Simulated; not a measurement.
In the unnamed program at the HSE06 level (PAW), InN in the rock salt structure (Fm-3m) relaxes to a = 4.638 Å. In has 6 nearest neighbours from 2.32 Å (octahedral); N has 6 nearest neighbours from 2.32 Å (octahedral).

It is gapped at this level: 1.05 eV (indirect). The valence maximum lies at L and the conduction minimum at Γ.

An equation-of-state fit gives a bulk modulus of 1920 kbar. Bader charges are In +1.67, N -1.67 e.

This is a known high-pressure phase of the composition, computed here at zero pressure and temperature. Symmetry was held in the HSE06 relaxation; its stability against distortions is not shown here. The hybrid was solved on a coarse mesh, the path and, where they were found, the r²SCAN edge points; its band edges are the extreme levels among these. Scalar-relativistic: spin–orbit coupling is off unless named, which matters more the heavier the elements.

Potentials: the later of the program's two PAW sets.
